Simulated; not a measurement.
FeS (NiAs type, space group No. 194) under volume change, plane-wave PAW PBE, shape and atoms relaxed at each volume.

| V (Å³/atom) | E − E(relaxed) (meV/atom) | P (GPa) |
|---|---|---|
| 11.121 | 65.2 | 20.80 |
| 11.488 | 27.2 | 12.64 |
| 11.855 | 6.4 | 5.78 |
| 12.221 | 0.0 | 0.00 |
| 12.588 | 5.7 | -4.86 |
| 12.954 | 21.6 | -8.94 |
| 13.321 | 46.1 | -12.36 |

Problem. What does a third-order Birch–Murnaghan fit give for V₀, B₀ and B′?

Solution. V₀ = 12.22 Å³/atom, B₀ = 176 GPa, B′ = 4.8.

Space group P6_3/mmc (NiAs type). The workflow started from an entry of the Crystallography Open Database (COD), which files this formula under 3 space groups. Whether it is the stable phase at ambient conditions was not checked. Symmetry was held in the PBE relaxation; its stability against distortions is not shown here. The workflow began spin-polarised and lost its moments. The volume moved by -17 % from the start of the relaxation. The volume fell by over 15 % from the filed cell, which may lack light atoms or belong to other conditions.

Potentials: the later of the program's two PAW sets.
